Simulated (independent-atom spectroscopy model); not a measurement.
**ThAs: neutron scattering length density**

Material: ThAs, density 9.571 g/cm³ (from a cell in the Crystallography Open Database). Calculated from tabulated bound coherent scattering lengths (real part) and cross sections, with absorption scaled as 1/v; nuclear scattering only.

Wavelength 2.36 Å.

```
Scattering length density                                : 3.17 × 10⁻⁶ Å⁻²
Critical q                                               : 0.0126 Å⁻¹
Absorption coefficient                                   : 0.293 cm⁻¹
Incoherent coefficient                                   : 0.00113 cm⁻¹
N × coherent cross section (no crystal structure)        : 0.353 cm⁻¹
1/e length, absorption and incoherent                    : 34.0 mm
X-ray scattering length density at Cu Kα (rₑNΣf₁, Henke) : 62.8 × 10⁻⁶ Å⁻²
```
